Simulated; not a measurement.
**Calculated 23Na NMR of the central transition for Cs2Na2B10O17**

Cell: an entry of the Crystallography Open Database (COD), ions relaxed with PBE at fixed cell.

```xyz
62
Lattice="10.8215 -3.2790 0.0000 10.8215 3.2790 0.0000 -2.9458 0.0000 10.6729" Properties=species:S:1:pos:R:3 pbc="T T T"
Cs    8.3729    1.2677    4.3186
Cs   11.7972    1.2677    1.0179
Cs   10.3243   -1.2677    6.3543
Cs    6.8999   -1.2677    9.6550
Na    4.8513    0.3102    3.3876
Na   15.3188    0.3102    1.9489
Na   13.8459   -0.3102    7.2853
Na    3.3784   -0.3102    8.7240
B     6.6180   -2.1167    3.8580
B    13.5521   -2.1167    1.4784
B    12.0792    2.1167    6.8149
B     5.1450    2.1167    9.1945
B    16.2729   -0.4986    5.3073
B     3.8972   -0.4986    0.0291
B     2.4243    0.4986    5.3656
B    14.8000    0.4986   10.6438
B     7.0210   -0.8860    1.6348
B    13.1491   -0.8860    3.7017
B    11.6762    0.8860    9.0381
B     5.5480    0.8860    6.9713
B     5.5716   -1.4755    6.0454
B    11.6526   -1.4755    9.9640
B    13.1255    1.4755    4.6276
B     7.0446    1.4755    0.7089
B     8.8584   -2.0197    2.8244
B    11.3117   -2.0197    2.5121
B     9.8387    2.0197    7.8485
B     7.3855    2.0197    8.1609
O     8.0782   -2.4171    3.8662
O    12.0919   -2.4171    1.4702
O    10.6189    2.4171    6.8067
O     6.6053    2.4171    9.2027
O     7.0170    1.0492    7.2727
O    10.2072    1.0492    8.7367
O    11.6802   -1.0492    3.4002
O     8.4899   -1.0492    1.9362
O    16.7461   -0.1372    4.0746
O     3.4240   -0.1372    1.2619
O     1.9511    0.1372    6.5983
O    15.2732    0.1372    9.4110
O     6.3518   -1.1691    4.9727
O    13.8183   -1.1691    0.3637
O    12.3454    1.1691    5.7002
O     4.8789    1.1691   10.3092
O    13.9942   -1.5214    2.7134
O     6.1759   -1.5214    2.6230
O     4.7029    1.5214    7.9595
O    12.5213    1.5214    8.0499
O     2.7535   -0.4891    4.4278
O    17.4166   -0.4891    0.9087
O    15.9437    0.4891    6.2451
O     1.2806    0.4891    9.7642
O    10.0850   -2.6573    2.6682
O     8.6121    2.6573    8.0047
O     5.3507    1.4524    5.6065
O    11.8736    1.4524   10.4029
O    13.3465   -1.4524    5.0665
O     6.8236   -1.4524    0.2700
O     6.6814    0.5593    1.6483
O    13.4887    0.5593    3.6882
O    12.0157   -0.5593    9.0246
O     5.2085   -0.5593    6.9847
```

Atom numbers follow the list; atoms alike are taken as one site, whose name carries the number of the first.

All values are calculated (DFT, r2SCAN, plane waves and PAW, scalar-relativistic, 500 eV cutoff, Γ-centred 4×4×2 k-points, Fermi–Dirac smearing 0.02 eV), not measured.

23Na has I = 3/2 and Q = 104.0 mb (Pyykkö 2018); at 23.5 T its Larmor frequency is ν₀ = 264.8 MHz. Only the quadrupole interaction is simulated: positions count from each site's isotropic chemical shift, and J coupling is left out, as are shift anisotropy and dipolar coupling, which fast spinning averages.

(1) What does the 23Na spectrum (fast magic-angle spinning) show for each site?

## Answers

(1) 

```json
{"site": "Na", "first shell": "7 O at 2.32–2.64 Å", "C_Q (MHz)": "-3.12", "η": "0.65", "P_Q (MHz)": "3.34", "δ_QIS (ppm)": "-3.97", "breadth (kHz)": "2.42"}
```

δ_QIS = −(ν_Q²/30ν₀²)[I(I+1) − 3/4](1 + η²/3) × 10⁶ ppm with ν_Q = 3|C_Q|/[2I(2I−1)]; it falls as 1/B₀² in ppm, and the breadth as 1/B₀ in kHz.

The largest force is 0.4 eV/Å, so the atoms aren't at the calculated equilibrium and relaxing them would move these values.

Time and hardware: the run behind this (62 atoms in its input) took 3.3 min on 4 threads of Arm Neoverse V1, with a peak memory of 7.1 GiB. The command was `dft run input.yaml --threads 4 --pin off --max-ram 8192MiB --backend cpu --events-out ev --progress --plain --runs-dir out`. The host was shared, and the program was a development build.
